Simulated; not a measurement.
Sc2CS2:
```yaml
crystal:
  lattice:
    - [3.51037, 0.00000, 0.00000]
    - [-1.75518, 3.04007, 0.00000]
    - [0.00000, 0.00000, 37.00000]
  atoms:
    - { symbol: S, position: [0.33333, 0.66667, 0.42448] }
    - { symbol: Sc, position: [0.66667, 0.33333, 0.46356] }
    - { symbol: C, position: [0.00000, 0.00000, 0.50000] }
    - { symbol: Sc, position: [0.33333, 0.66667, 0.53644] }
    - { symbol: S, position: [0.66667, 0.33333, 0.57552] }
```
The layer is periodic in x and y and isolated along z.

In-plane strain on the PBE-relaxed layer, atoms relaxed; PBE in a plane-wave PAW code. Strained cells keep their symmetry and size, so buckling under compression is not allowed; words on stability below refer to the unstrained layer.

| strain x / y (%) | ΔE (meV/atom) | tension xx (N/m) | tension yy (N/m) | thickness (Å) | work function (eV) |
|---|---|---|---|---|---|
| -4 / -4 | 18.3 | -2.75 | -2.75 | 5.91 | 6.83 |
| -2 / -2 | 5.5 | -2.20 | -2.20 | 5.71 | 6.86 |
| -1 / 0 | 0.5 | -0.77 | -0.20 | 5.62 | 6.85 |
| 0 / 0 | 0.0 | 0.00 | 0.00 | 5.59 | 6.84 |
| 1 / 0 | (withheld) | (withheld) | (withheld) | (withheld) | (withheld) |
| 2 / 2 | (withheld) | (withheld) | (withheld) | (withheld) | (withheld) |
| 4 / 4 | 11.1 | 2.22 | 2.22 | 5.26 | 6.68 |

Q: Fill in the missing entries.

A: 
- 2 / 2, ΔE (meV/atom): 2.9
- 2 / 2, tension xx (N/m): 0.90
- 2 / 2, tension yy (N/m): 0.90
- 2 / 2, thickness (Å): 5.41
- 2 / 2, work function (eV): 6.78
- 1 / 0, ΔE (meV/atom): 0.3
- 1 / 0, tension xx (N/m): 0.40
- 1 / 0, tension yy (N/m): 0.22
- 1 / 0, thickness (Å): 5.55
- 1 / 0, work function (eV): 6.84

Space group P-3m1 (M2XT2 MXene (fcc sites)-type). The layer was typed in or built on a layer type; whether it exists free-standing was not checked. The cell was relaxed with PBE under the symmetry of its start; its stability against distortions is not shown here. The run is not spin-polarised.

Potentials: the later of the program's two PAW sets.
